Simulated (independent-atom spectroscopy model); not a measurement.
X-ray reflectivity of Al₂O₃ / TiO₂ / MoSe₂ / CaF₂ / GaN

Simulated: specular X-ray reflectivity by Parratt recursion with Névot-Croce roughness and Henke factors; no beam divergence or background; θ is the grazing angle of incidence, not 2θ. Photon energy 8047.8 eV; layers from the top.

```
layer  density (g/cm³)  thickness (nm)  roughness of its top (nm)
Al₂O₃             3.68            30.8                       0.65
 TiO₂             3.91            18.1                       0.85
MoSe₂             6.34             1.9                       0.34
 CaF₂             3.16              11                       0.18
  GaN             6.15       substrate                       0.85
```

| θ (°) | log₁₀ R |
| --- | --- |
| 0.07 | 0.00 |
| 0.09 | 0.00 |
| 0.11 | 0.00 |
| 0.13 | -0.01 |
| 0.15 | -0.01 |
| 0.17 | -0.01 |
| 0.19 | -0.01 |
| 0.21 | -0.01 |
| 0.23 | -0.02 |
| 0.25 | -0.02 |
| 0.27 | -0.05 |
| 0.29 | -0.49 |
| 0.31 | -0.37 |
| 0.33 | -1.17 |
| 0.35 | -0.56 |
| 0.37 | -1.77 |
| 0.39 | -1.03 |
| 0.41 | -1.16 |
| 0.43 | -3.71 |
| 0.45 | -1.57 |
| 0.47 | -1.76 |
| 0.49 | -2.46 |
| 0.51 | -2.19 |
| 0.53 | -2.35 |
| 0.55 | -2.09 |
| 0.57 | -2.15 |
| 0.59 | -3.82 |
| 0.61 | -2.28 |
| 0.63 | -1.97 |
| 0.65 | -2.43 |
| 0.67 | -3.16 |
| 0.69 | -2.20 |
| 0.71 | -2.21 |
| 0.73 | -3.01 |
| 0.75 | -3.00 |
| 0.77 | -2.46 |
| 0.79 | -2.62 |
| 0.81 | -3.51 |
| 0.83 | -3.75 |
| 0.85 | -3.06 |
| 0.87 | -2.95 |
| 0.89 | -3.19 |
| 0.91 | -4.63 |
| 0.93 | -3.37 |
| 0.95 | -2.88 |
| 0.97 | -2.98 |
| 0.99 | -3.73 |
| 1.01 | -3.34 |
| 1.03 | -2.92 |
| 1.05 | -3.05 |
| 1.07 | -3.78 |
| 1.09 | -3.58 |
| 1.11 | -3.17 |
| 1.13 | -3.30 |
| 1.15 | -4.03 |
| 1.17 | -4.18 |
| 1.19 | -3.56 |
| 1.21 | -3.51 |
| 1.23 | -3.88 |
| 1.25 | -4.93 |

The reflectivity stays below one half from 0.29° on. Away from its ends the grid shows 14 minima deeper than 0.02 in log₁₀ R, and log₁₀ R is -4.9 at 1.25°. Above the critical angle this step would barely resolve the fastest fringes.
